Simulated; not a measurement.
This input for AcSe (rocksalt structure) was spoiled on purpose:

```yaml
crystal:
  lattice:
    - [0.0, 3.1575600244, 3.1575600244]
    - [3.1575600244, 0.0, 3.1575600244]
    - [3.1575600244, 3.1575600244, 0.0]
  atoms:
    - { symbol: Ac, position: [0.5, 0.5, 0.5] }
    - { symbol: Se, position: [0.0, 0.0, 0.0] }
basis:
  ecutwfc: 600
  ecutrho_ratio: 5
kpoints:
  mp_grid: { grid: [10, 10, 10] }
hamiltonian:
  xc: pbe
scf:
  occupations: { method: gaussian, width: 0.05 }
  max_iter: 3
output:
  forces: true
  stress: true
```

Launched as:
```sh
dft run input.yaml --threads 2 --pin off --max-ram 3072MiB --backend cpu --events-out ev --progress --plain --runs-dir out
```

Question: What is wrong with it?

Answer: Too few SCF iterations. Against the sound input: scf.max_iter: 3.

What the program printed:

SCF trace (energy estimate counted from the last row):
```tsv
iteration	ΔE (eV)	density residual (eV)
1	-2.326	6.48e0
2	-0.685	1.70e0
3	0.000	1.07e-1
```

```
Error: did not converge after 3 iterations: dr2 = 1.07e-1 (threshold 1.00e-7), under the density mixer `msr1`, which `scf.mixing.algorithm: auto` chose by the deck's other keys (type `scf.mixing.algorithm: msr1` to keep it); raise `scf.max_iter`, which need not help a stalled SCF, or adjust the mixing (`scf.mixing`) or, under a smearing, its width (`scf.occupations.width`, in either direction: another width is another result); this SCF holds its density and magnetisation to the symmetry operations that it keeps, and cannot end on a state that breaks one of them: if the state sought breaks one, re-run with `crystal.symmetry.detect: false`, without `crystal.symmetry.time_reversal: true`, on a non-collinear deck whose state breaks time reversal, with `crystal.symmetry.time_reversal: false` beside it (there exact exchange or a DFT+U term alone can polarise the run; a magnetic state wants starting …
```

The run ended without convergence. It ran for 1.4 s on 2 threads of Intel(R) Xeon(R) 6975P-C (Granite Rapids), with other jobs on the host, peak memory 0.5 GiB. The run before the change (PBE, 600 eV, 10×10×10 mesh) gave:

| run | P (GPa) | gap on the mesh (eV) | cell moment (μB) | largest force component (eV/Å) |
| --- | --- | --- | --- | --- |
| sound | 0.0 | metal | – | 0.000 |

The start was a prototype's sites filled with these elements, not a measured cell.

Of that run: The cell is a metal with an odd number of electrons, and spin polarisation wasn't tried.
